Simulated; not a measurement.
ZrTiSe$_{4}$ in space group P2/m (No. 10; Se on 2m, Ti on 1a, Se on 2n, Zr on 1e), plane-wave PAW PBE, all energies at zero smearing, with the estimated change up to a 700 eV cutoff added, with one set of potentials and settings (totals compare only within such a set). Cell of 6 atoms (4 Se, 1 Ti, 1 Zr): -28567.165 eV.

```json
[
 {"element": "Se", "reference phase": "P3_121, 3 atoms in the cell", "E (eV/atom)": "-5469.0798"},
 {"element": "Ti", "reference phase": "P6/mmm, 3 atoms in the cell", "E (eV/atom)": "-2499.6739"},
 {"element": "Zr", "reference phase": "P6_3/mmc, 2 atoms in the cell", "E (eV/atom)": "-4183.8362"}
]
```

Formation energy per atom, worked out: (-28567.165 − 4×(-5469.0798) − 1×(-2499.6739) − 1×(-4183.8362))/6 = -1.223 eV/atom (-118 kJ per mol of atoms), at 0 K, without zero-point energy or fitted corrections.

The workflow started from an entry of the Crystallography Open Database (COD). Whether it is the stable phase at ambient conditions was not checked. The PBE relaxation kept the symmetry of its start; its stability against distortions is not shown here. The run is not spin-polarised. A crystal of weakly bound layers computed without a dispersion correction: the cell and the soft elastic constants depend strongly on that. The references are the lowest solids computed at this level, not always the standard phases.

Potentials: the later of the program's two PAW sets.
